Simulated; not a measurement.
An acoustic mirror alternates quarter-wave layers of high and low impedance; the larger the ratio, the fewer layers.

The reference row is bcc W. Each row is paired with the reference. Frequency 6 GHz, 4 pairs, polycrystalline averages.

Methods, by column: density: r²SCAN, relaxed cell; longitudinal speed: r²SCAN, elastic tensor, Hill average.

Runs started from generated or typed cells of the structure named: bcc W. No claim is made that these are known or stable phases: InGaAs2 (P-4m2, tP4); CdTe (P6₄22, hP6). Over 15 meV/atom above the lowest phase of their formula at hand: CdTe (P6₄22, hP6) (97 meV/atom, r²SCAN). Spin–orbit coupling is left out unless named.

| crystal | density (g/cm³) | v_l (km/s) |
|---|---|---|
| LiNbO3 | 4.64 | 6.66 |
| InGaAs2 (P-4m2, tP4) | 5.44 | 4.54 |
| CuInS2 (chalcopyrite) | 4.75 | 4.81 |
| bcc W, reference | 19.20 | 5.28 |
| CdTe (P6₄22, hP6) | 6.34 | 3.31 |
| CdIn2O4 (spinel) | 6.93 | 5.52 |
| CuGaSe2 (chalcopyrite) | 5.54 | 4.51 |

Model: Z = ρ v_l; layer = v_l/4f; ratio = larger Z over smaller Z; isolation ≈ 20 × 4 × log₁₀(ratio), up to a constant set by the substrate.

Task: Compute impedance, quarter wave, impedance ratio and isolation for CuInS2, showing the steps.

Result: 
Z = 4.75 × 4.81 = 22.85 MRayl; quarter wave: 4.81 km/s/(4 × 6 GHz) = 200 nm; impedance ratio: larger of 22.85/101.38 and its inverse = 4.437; isolation: 20 × 4 × log₁₀(4.437) = 52 dB.

Task: Rank all rows by impedance ratio, highest first.

Result: The same steps for every row:

```
crystal                 impedance (MRayl)  quarter wave (nm)  impedance ratio  isolation (dB)
----------------------  -----------------  -----------------  ---------------  --------------
LiNbO3                              30.90                278            3.281              41
InGaAs2 (P-4m2, tP4)                24.70                189            4.104              49
CuInS2 (chalcopyrite)               22.85                200            4.437              52
bcc W, reference                   101.38                220            1.000               0
CdTe (P6₄22, hP6)                   20.99                138            4.830              55
CdIn2O4 (spinel)                    38.25                230            2.650              34
CuGaSe2 (chalcopyrite)              24.99                188            4.057              49
```

By impedance ratio (highest first): CdTe (P6₄22, hP6) (4.830 ± 0.15), CuInS2 (4.437 ± 0.14), InGaAs2 (P-4m2, tP4) (4.104 ± 0.13) ≈ CuGaSe2 (4.057 ± 0.13), LiNbO3 (3.281 ± 0.10), CdIn2O4 (2.650 ± 0.084). The ± follows from allowances picked for this note (density 1 %, longitudinal speed 3 %), carried to first order and added in quadrature, each row's own inputs moving alone; ≈ joins neighbours closer than their two ± added in quadrature.

Sputtered films are textured or amorphous and softer than these crystals; shear waves need a mirror of their own. Where several phases of a formula are at hand, those over 0.1 eV/atom above the lowest were not drawn (by r²SCAN where it compared them, else by the largest value; a layered or molecular lowest phase counts only with a dispersion term); other phases could lie lower still. Rows are a sample by related chemistry or structure, familiar materials first, kept where one row at least reaches a ratio of 2.5. Limits of the draw: impedance over 8 MRayl; for moduli and speeds, an anisotropy index under 2.5, no layered crystals; no unfamiliar magnets, and cubic perovskites only if shown or known to be stable. As a rule kept out of such tables: 4f compounds, open-shell compounds run without a Hubbard term, cells found unstable in the tests at hand, cells close to a higher symmetry, and runs set to a pressure or over 12 % in volume from the crystal's fullest run.
